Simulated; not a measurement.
Input:

YN:
```
YN
1.0
    0.00000     2.44787     2.44787
    2.44787     0.00000     2.44787
    2.44787     2.44787     0.00000
Y N
1 1
Cartesian
  0.00000   0.00000   0.00000
  2.44787   2.44787   2.44787
```

This is the r²SCAN-relaxed structure.

Question: All from plane-wave PAW r²SCAN, unless another level is named. Predict the gap with spin–orbit coupling.

Answer: 0.56 eV.

Question: Next, the hole effective mass with spin–orbit coupling, band 1 of 2 at the edge?

Answer: 1.1 along [100], 0.61 along [110], 0.49 along [111] (mₑ).

Question: Predict the band gap.

Answer: 0.58 eV (indirect).

Space group Fm-3m (rock salt). The r²SCAN relaxation kept the symmetry of its start. No spin polarisation was allowed. Scalar-relativistic: spin–orbit coupling is off unless named, which matters more the heavier the elements.

Potentials: the earlier of the program's two PAW sets.
